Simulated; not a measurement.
EuZn$_{2}$Si$_{2}$:
```yaml
crystal:
  lattice:
    - [-2.11664, 2.11664, 5.07105]
    - [2.11664, -2.11664, 5.07105]
    - [2.11664, 2.11664, -5.07105]
  atoms:
    - { symbol: Eu, position: [0.00000, 0.00000, 0.00000] }
    - { symbol: Zn, position: [0.25000, 0.75000, 0.50000] }
    - { symbol: Zn, position: [0.75000, 0.25000, 0.50000] }
    - { symbol: Si, position: [0.61646, 0.61646, 0.00000] }
    - { symbol: Si, position: [0.38354, 0.38354, 0.00000] }
```

Relaxed with r²SCAN. The run started spin-polarised and ended ferromagnetic. Special points in fractions of this cell's reciprocal vectors: Γ (0.000, 0.000, 0.000); X (0.000, 0.000, 0.500); P (0.250, 0.250, 0.250); N (0.000, 0.500, 0.000); M (0.500, 0.500, -0.500); S (0.294, 0.706, -0.294); S0 (-0.294, 0.294, 0.294); R (-0.087, 0.087, 0.500); G (0.500, 0.500, -0.087).

### Question
List the band energies nearest the Fermi level at these points for r²SCAN (plane waves, PAW).

### Answer
In eV from the Fermi level; about four levels below and three above (degenerate sets whole), none deeper than 8.9 eV; points with the same levels are listed once.

```csv
k,below,above
Γ ↑,-0.58 -0.56 -0.06 -0.06,0.17 1.57 2.54
X ↑,-0.62 -0.62 -0.60 -0.56,1.17 1.80 2.04
P ↑,-0.62 -0.62 -0.60 -0.58,0.12 2.93 2.93
N ↑,-0.59 -0.58 -0.34 -0.31,0.10 1.09 1.25
M ↑,-0.59 -0.47 -0.47 -0.05,0.68 0.68 1.73
S ↑,-0.63 -0.58 -0.57 -0.56,0.37 0.59 1.21
R ↑,-0.62 -0.61 -0.59 -0.55,1.02 1.77 2.08
Γ ↓,-0.81 -0.81 -0.56 -0.54,1.93 3.46 3.57
X ↓,-5.70 -4.50 -3.19 -2.58,1.16 1.79 2.55
P ↓,-5.71 -5.71 -4.24 -2.93 -2.93,0.18 3.01 3.01
N ↓,-4.85 -2.49 -1.37 -0.53,0.13 1.30 1.61
M ↓,-3.13 -3.13 -1.86 -1.55,0.43 0.89 0.89
S ↓,-2.72 -2.71 -2.65 -0.03,0.74 1.49 1.69
R ↓,-4.83 -4.55 -3.24 -2.43,1.08 1.78 2.57
```

Space group I4/mmm. The workflow started from a Materials Project entry (that database holds measured and hypothetical structures alike); the Crystallography Open Database copy checked does not list it. Its standing as an ambient phase is unchecked. Symmetry was held in the r²SCAN relaxation; whether a distortion lowers the energy is not shown. The final state is ferromagnetic, the only order run, not a proven ground state. The cell computed holds one magnetic atom, so no antiferromagnetic order was within reach. The 4f shell is in the valence, and the state reached may lie above the lowest one. Other orbital occupations within this spin state were not tried. No Hubbard U is applied. Scalar-relativistic: spin–orbit coupling is off unless named, which matters more the heavier the elements.

Potentials: the later of the program's two PAW sets.
